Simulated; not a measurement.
Starting cell, ZrN (rock salt):

```
CELL_PARAMETERS angstrom
      0.00000     4.59522     4.59522
      2.29761     2.29761     4.59522
      2.29761     2.29761     0.00000
ATOMIC_POSITIONS crystal
  N  0.00000 0.00000 0.00000
  N  0.50000 0.00000 0.00000
  Zr 0.00000 0.50000 0.50000
  Zr 0.50000 0.50000 0.50000
```

The atoms are displaced by Q × the pattern below (from a DFPT mode at X = (0.5, 0.5, 0.0), largest move 1; Q in Å), at fixed cell. It is one choice among 2 degenerate patterns. (q is in reciprocal vectors of the primitive cell; the cell shown is doubled to hold the pattern.)

| atom | x | y | z |
|---|---|---|---|
| N1 | 0.000 | 1.000 | 0.000 |
| N2 | 0.000 | -1.000 | 0.000 |
| Zr3 | 0.000 | 0.080 | 0.000 |
| Zr4 | 0.000 | -0.080 | 0.000 |

The numbers are results of PBE (plane waves to 420 eV, PAW, scalar-relativistic), not measurements. k mesh 17×17×17 (Γ-centred), Fermi-Dirac smearing 0.05 eV. E stands for the smeared free energy. With partly filled bands, energies and forces of such displacements shift with the k mesh and the smearing. The PAW data are the program's earlier set. ZrN is run without spin polarisation. ZrN was relaxed with its symmetry unable to fall. The zero of ΔE is the undisplaced structure. The last digit holds for this mesh only.

| Q (Å) | ΔE (meV/cell) |
|---|---|
| -0.1000 | 120.3 |
| -0.0833 | 83.4 |
| -0.0667 | 53.3 |
| -0.0500 | 29.9 |
| -0.0333 | withheld |
| -0.0167 | 3.3 |
| 0.0000 | 0.0 |
| 0.0167 | 3.3 |
| 0.0333 | withheld |
| 0.0500 | 29.9 |
| 0.0667 | 53.3 |
| 0.0833 | 83.4 |
| 0.1000 | 120.3 |

Question: Fit an even polynomial form (powers 2, 4) to the given rows and predict ΔE at Q = -0.0333.

Answer: Least squares on the 11 given rows: ΔE = (11950)·Q² + (7944)·Q⁴, in meV/cell with Q in Å; root-mean-square residual 0.05 meV/cell. At -0.0333 the fit gives 13.3 meV/cell; the calculation gives 13.3 meV/cell, the same to the digits shown. The quadratic term alone would give 13.3 meV/cell.

(A displaced cell: forces are minus the slopes of the energy, force constants its curvatures, and phonons follow from these.)
